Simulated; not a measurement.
ScNiN2:
```xyz
4
Lattice="1.6473 0.9511 5.6353 -1.6473 0.9511 5.6353 0.0000 -1.9021 5.6353" Properties=species:S:1:pos:R:3 pbc="T T T"
Sc     0.0000     0.0000     8.4530
Ni     0.0000     0.0000     0.0000
N      0.0000     0.0000    15.1819
N      0.0000     0.0000     1.7241
```
The run is spin-polarised; directions of the spins, atom by atom: 0 ↑ ↑ ↑.

Relaxed with r²SCAN. Special points in fractions of this cell's reciprocal vectors: Γ (0.000, 0.000, 0.000); T (0.500, 0.500, 0.500); H2 (0.814, 0.186, 0.500); H0 (0.500, -0.186, 0.186); L (0.500, 0.000, 0.000); S0 (0.343, -0.343, 0.000); S2 (0.657, 0.000, 0.343); F (0.500, 0.000, 0.500).

Q: List the band energies nearest the Fermi level at these points for plane-wave PAW r²SCAN.

A: In eV from the Fermi level; about four levels below and three above (degenerate sets whole), none deeper than 8.9 eV; points with the same levels are listed once.

```csv
k,below,above
Γ ↑,-1.41 -1.41 -1.05 -0.50 -0.50,4.45 4.45 4.53
T ↑,-2.64 -2.64 -2.19 -2.19,0.64 0.64 4.41 4.41
H2 ↑,-1.89 -1.15 -0.56 -0.40,4.34 5.17 5.46
L ↑,-1.81 -0.93 -0.19 -0.10,3.25 5.23 5.65
S0 ↑,-1.76 -1.29 -0.46 -0.44,4.31 5.28 5.42
F ↑,-1.57 -1.40 -0.91 -0.62,4.06 4.91 5.47
Γ ↓,-2.53 -0.84 -0.84 -0.36,0.48 0.48 0.79 0.79
T ↓,-1.64 -1.64 -0.82 -0.82,2.52 2.52 4.57 4.57
H2 ↓,-1.81 -1.41 -0.64 -0.56,0.87 0.94 1.45
L ↓,-1.59 -1.32 -1.23 -0.38,0.82 1.56 1.81
S0 ↓,-1.92 -1.30 -0.64 -0.54,0.68 1.12 1.44
F ↓,-1.39 -0.90 -0.40 -0.23,0.10 0.97 1.05
```

Space group R-3m. The start of the workflow was typed in or built on a structure type; neither database checked (COD, Materials Project) lists it. Whether it is the stable phase at ambient conditions was not checked. Symmetry was held in the r²SCAN relaxation; its stability against distortions is not shown here. Spin order of the final state: ferromagnetic, the only order run, not a proven ground state. Other orbital occupations within this spin state were not tried. No Hubbard U is applied.

Potentials: the earlier of the program's two PAW sets. The files were generated under PBE; for other functionals the program regenerates the frozen cores, and for LDA and PBEsol the local potential too.
